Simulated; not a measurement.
A distorted cell of TiPbO₃ (cubic perovskite):

```
TiPbO3
1.0
    3.96654     0.00000     0.00000
    0.00000     3.96654     0.00000
    0.00000     0.00000     3.96654
Pb Ti O
1 1 3
Cartesian
  0.00000   0.00000   0.00000
  1.98327   1.98327   1.98327
  0.00000   1.98327   1.98327
  1.98327   1.98327   0.00000
  1.62927   0.00000   1.98327
```

Level of theory: PBE (plane waves to 420 eV, PAW, scalar-relativistic). k mesh 7×7×7 (Γ-centred), Fermi-Dirac smearing 0.05 eV. The energy includes the smearing's −TS. Stress and pressure are positive under compression. Spin-orbit coupling is left out, though Pb is heavy. The PAW data are the program's earlier set. This is a high-temperature form of TiPbO3. TiPbO3 is run without spin polarisation. TiPbO3 was relaxed with its symmetry unable to fall.

**Question.** Predict the force on every atom, in eV/Å.

**Answer.** 
```
atom      Fx     Fy     Fz
----  ------  -----  -----
Pb1    0.263  0.000  0.000
Ti2   -0.045  0.000  0.000
O3    -1.592  0.000  0.000
O4     0.019  0.000  0.000
O5     1.354  0.000  0.000
```

**Question.** What is the stress tensor (GPa)?

**Answer.** 
```
   0.43     0.00     0.00
   0.00     0.31     0.00
   0.00     0.00    -0.15
```
The pressure, a third of the trace, is 0.20 GPa.

**Question.** In it atom 5 sits (-0.354, 0.000, 0.000) Å away from its relaxed site. What is its energy relative to the relaxed cell?

**Answer.** 225 meV/cell.

(For displaced atoms, the force is minus the slope of the energy, and its curvature is a force constant, which sets phonon frequencies.)
